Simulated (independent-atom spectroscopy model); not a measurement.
**LaAs₂Pd₂: calculated X-ray and electron spectroscopy data**

Density 8.507 g/cm³ (from a DFT-relaxed cell); formula mass 502 g/mol; mass fractions La 27.7 %, As 29.9 %, Pd 42.4 %.

**X-ray fluorescence.** Calculated with the Sherman equation for a thick sample under monochromatic light: primary fluorescence only, ideal detector. Only a fixed set of main lines is modelled (Kα, Kβ; from Sc Lℓ, Lη, Lα, Lβ1-4,6,15, Lγ1-3; from Gd Mα and Mβ, which are rough), and Siegbahn partners within 80 eV are merged at their weighted mean. Lines under 1 keV or 0.3 % are left out.

Conditions: 20.216 keV photons, incidence 45°, take-off 45° from the surface.

| energy (keV) | assignment | relative intensity | depth (μm) |
| --- | --- | --- | --- |
| 2.838 | Pd Lα1,2 | 0.37 | 0.91 |
| 4.649 | La Lα1,2 | 1.1 | 1.5 |
| 5.042 | La Lβ1 | 0.82 | 1.8 |
| 5.143 | La Lβ3 | 0.32 | 1.9 |
| 10.532 | As Kα1,2 | 100.0 | 6.5 |
| 11.724 | As Kβ1,3 | 18.2 | 8.1 |
| 11.864 | As Kβ2 | 0.69 | 8.3 |

The depth is the 1/e sampling depth of each line in this geometry.

**Electron mean free paths.** Computed with TPP-2M (inelastic) and free-atom Dirac partial waves (elastic, transport); the effective attenuation length for overlayers is L = λ(1 − 0.738 ω) with albedo ω = λ/(λ + λ_tr). The TPP-2M gap parameter is set to 0, which shortens the paths if the solid is an insulator. Both formulas are extrapolated above 2 keV.

TPP-2M valence count per formula unit: 39; free-electron plasmon energy 23.4 eV.

| energy (eV) | inelastic λ (nm) | elastic (nm) | transport (nm) | albedo | attenuation length (nm) |
| --- | --- | --- | --- | --- | --- |
| 184 | 0.579 | 0.359 | 1.08 | 0.348 | 0.430 |
| 200 | 0.603 | 0.376 | 1.11 | 0.352 | 0.446 |
| 1000 | 1.71 | 0.820 | 4.05 | 0.297 | 1.34 |
| 1200 | 1.96 | 0.901 | 5.06 | 0.280 | 1.56 |
| 3960 | 5.05 | 1.74 | 24.9 | 0.169 | 4.42 |
| 5000 | 6.12 | 2.00 | 34.7 | 0.150 | 5.44 |
| 8000 | 9.04 | 2.69 | 70.6 | 0.114 | 8.29 |
| 10000 | 10.9 | 3.10 | 98.8 | 0.099 | 10.1 |

**Photoelectron survey.** Simulated survey. Each area is atoms × Dirac-Hartree-Slater cross section × dipole angular factor (unpolarised light) × TPP-2M mean free path, with flat transmission and tabulated elemental binding energies, so there are no chemical shifts. The TPP-2M gap parameter is set to 0, which shortens the paths if the solid is an insulator. At this photon energy non-dipole terms are ignored and TPP-2M is extrapolated. Listed are full shells bound by more than 14 eV, with kinetic energy above 150 eV and area above 1 % of the strongest (a doublet is listed only if both partners pass the cuts on binding and kinetic energy, and then whole if its stronger partner passes 1 %); Auger lines and the 2s levels of N, O and F are left out, and shallow levels are bands in real solids.

Conditions: photon energy 5414.7 eV, 54.7° between source and analyser.

Peaks as binding energy (eV) (assignment, relative intensity): 16.8 (La 5p3/2, 1.0), 19.3 (La 5p1/2, 0.59), 41.7 (As 3d, 1.0), 50.9 (Pd 4p3/2, 4.5), 55.7 (Pd 4p1/2, 2.5), 87.1 (Pd 4s, 3.5), 102.5 (La 4d5/2, 3.1), 105.3 (La 4d3/2, 2.3), 141.2 (As 3p3/2, 6.0), 146.2 (As 3p1/2, 3.2), 196.0 (La 4p3/2, 6.5), 204.7 (As 3s, 6.7), 205.8 (La 4p1/2, 3.6), 274.7 (La 4s, 3.8), 335.2 (Pd 3d5/2, 8.4), 340.5 (Pd 3d3/2, 6.0), 532.3 (Pd 3p3/2, 26.3), 559.9 (Pd 3p1/2, 14.5), 671.6 (Pd 3s, 16.9), 836.0 (La 3d5/2, 15.6), 853.0 (La 3d3/2, 11.2), 1128.0 (La 3p3/2, 26.9), 1209.0 (La 3p1/2, 14.6), 1323.6 (As 2p3/2, 37.8), 1359.1 (As 2p1/2, 20.4), 1362.0 (La 3s, 12.9), 1527.0 (As 2s, 33.5), 3173.0 (Pd 2p3/2, 100.0), 3330.0 (Pd 2p1/2, 52.6), 3604.0 (Pd 2s, 38.2).
